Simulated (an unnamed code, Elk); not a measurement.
**DFT+U series on MnZn₃ (Pm-3m)**

```
CELL_PARAMETERS angstrom
3.86000 0.00000 0.00000
0.00000 3.86000 0.00000
0.00000 0.00000 3.86000
ATOMIC_POSITIONS crystal
Mn 0.00000 0.00000 0.00000
Zn 0.00000 0.50000 0.50000
Zn 0.50000 0.00000 0.50000
Zn 0.50000 0.50000 0.00000
```

Geometry: a structure as deposited in COD; nothing is relaxed.

The runs share PBEsol, 7×7×7 k mesh, Fermi–Dirac smearing of 0.03 eV. PAW means the unnamed code on its default frozen-core files; LAPW is all-electron LAPW in the unnamed code; Elk is version 11.2.3 with local patches, all-electron APW+lo. Site moments are integrated in spheres about the atoms, whose radii differ between the methods. Start moments of the first PAW run (μB): Mn1 4.

U is Dudarev's effective value on Löwdin-orthogonalised free-atom orbitals with fully localised double counting, unless a row says otherwise (a row with U and J takes Liechtenstein's form); the search for lower states is left at its default. Gaps are Kohn–Sham gaps on the k mesh over both spins.

Without U, PAW counts the shell on its file's own orbitals, so that entry can be offset from the others.

| run | largest site moment PAW (μB) | largest site moment LAPW (μB) | gap PAW (eV) | gap LAPW (eV) | Mn d electrons PAW | electrons LAPW | P PAW (GPa) | P LAPW (GPa) |
| --- | --- | --- | --- | --- | --- | --- | --- | --- |
| no U | 3.14 | 3.21 | metal | metal | 6.08 | 6.05 | -8.2 | -8.2 |
| U = 2 eV on Mn d | 3.69 | 3.78 | metal | metal | 5.84 | 5.85 | -4.0 | -4.0 |
| U = 4 eV on Mn d | 4.10 | 4.20 | metal | metal | 5.60 | 5.61 | 0.5 | 0.5 |
| U = 6 eV on Mn d | 4.36 | – | metal | – | 5.41 | – | 4.6 | – |
| U = 4.9, J = 0.9 eV on Mn d | 4.09 | – | metal | – | 5.61 | – | 0.4 | – |

Q: Give the eigenvalues of the occupation matrix of Mn1 d for «U = 2 eV on Mn d» by PAW.

A: Majority spin: 0.95, 0.95, 0.95, 0.98, 0.98. Minority spin: 0.16, 0.16, 0.23, 0.23, 0.23.

Elk, which applies U and J inside its spheres: no U: largest sphere moment 3.15 μB; U = 4.9, J = 0.9 eV on Mn d: largest sphere moment 4.14 μB.

Elk makes no search for lower states. The PAW files were made with PBE; the program remakes their cores once for the run's functional and then keeps them frozen. These are results for the start and cell typed. The real compound can order otherwise, in a larger cell, or not at all, since semilocal functionals at zero temperature often overstate magnetism.

Wall-clock times with 4 atoms in the input: unnamed code (8 runs), 2.8 to 18 s each. They ran on 2 threads of Intel Xeon 6975P-C (Granite Rapids). Each time covers all that its run computed. The hosts were shared with other jobs. The unnamed code was a development build.
